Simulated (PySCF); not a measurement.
## C2H4BFO2 (SMILES FB1COCO1): properties at several levels of theory

```json
[
 {"quantity": "dipole moment", "value": "1.01 D", "level": "PBE/def2-TZVP, PySCF", "conditions": "[1]"},
 {"quantity": "dipole moment", "value": "1.09 D", "level": "PBE0/def2-TZVP, PySCF", "conditions": "[1]"},
 {"quantity": "highest occupied level", "value": "-6.24 eV", "level": "PBE/def2-TZVP, PySCF", "conditions": "[1]"},
 {"quantity": "highest occupied level", "value": "-7.83 eV", "level": "PBE0/def2-TZVP, PySCF", "conditions": "[1]"},
 {"quantity": "mean static polarisability", "value": "43.0 bohr³", "level": "PBE/def2-TZVP, PySCF", "conditions": "[1]"},
 {"quantity": "mean static polarisability", "value": "41.0 bohr³", "level": "PBE0/def2-TZVP, PySCF", "conditions": "[1]"},
 {"quantity": "orbital gap", "value": "5.76 eV", "level": "PBE/def2-TZVP, PySCF", "conditions": "[1]"},
 {"quantity": "orbital gap", "value": "8.41 eV", "level": "PBE0/def2-TZVP, PySCF", "conditions": "[1]"}
]
```

[1] gas phase, geometry PBE0-D3(BJ)/def2-SVP.

Read each number with its level of theory.
